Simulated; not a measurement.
The relaxed structure here is a generated cell of CdGeAs2: the first start was made by a random draw of sites in a space group, and the end was not matched to a known phase here, so it may be hypothetical.

One stationary structure of CdGeAs2. Level of theory: PBEsol (plane waves to 420 eV, PAW, scalar-relativistic).

```xyz
8
Lattice="-4.3342 4.3342 3.3442 4.3342 -4.3342 3.3442 4.3342 4.3342 -3.3442" Properties=species:S:1:pos:R:3 pbc="T T T"
As     1.8491     0.0000     3.3442
As     2.4852     4.3342     0.0000
As     4.3342     2.4852     0.0000
As     0.0000     1.8491     3.3442
Cd     0.0000     0.0000     1.2651
Cd     0.0000     0.0000     5.4234
Ge     0.0000     4.3342     0.0000
Ge     4.3342     0.0000     0.0000
```

Find the space group and the Wyckoff positions (tolerance 0.01 Å).

Space group I4/mmm (No. 139); a = b = 8.6684 Å, c = 6.6885 Å, α = β = γ = 90.00°

| atom | site | symmetry | x | y | z |
|---|---|---|---|---|---|
| As | 8j | m2m. | 0.0000 | 0.2133 | 0.5000 |
| Cd | 4e | 4mm | 0.0000 | 0.0000 | 0.1891 |
| Ge | 4c | mmm. | 0.0000 | 0.5000 | 0.0000 |

Give the shortest distances between elements (the closest pairs, up to four, under 3.6 Å).

As–Ge 2.49 Å; Cd–Cd 2.53 Å; As–As 2.61 Å; As–Cd 2.78 Å.

- Volume per atom = 31.41 Å³
- Band gap = zero (metallic)
- Density of states at the Fermi level = about 0.56 states/eV/atom (0.05 eV Fermi–Dirac broadening, 9×9×9 k-mesh)

The calculation was run without spin polarisation, so it does not test for magnetic moments.

The run could not lower the symmetry of its start; a shaken copy of this end point relaxes with PBEsol to P1 (No. 1), 0.54 eV/atom lower.
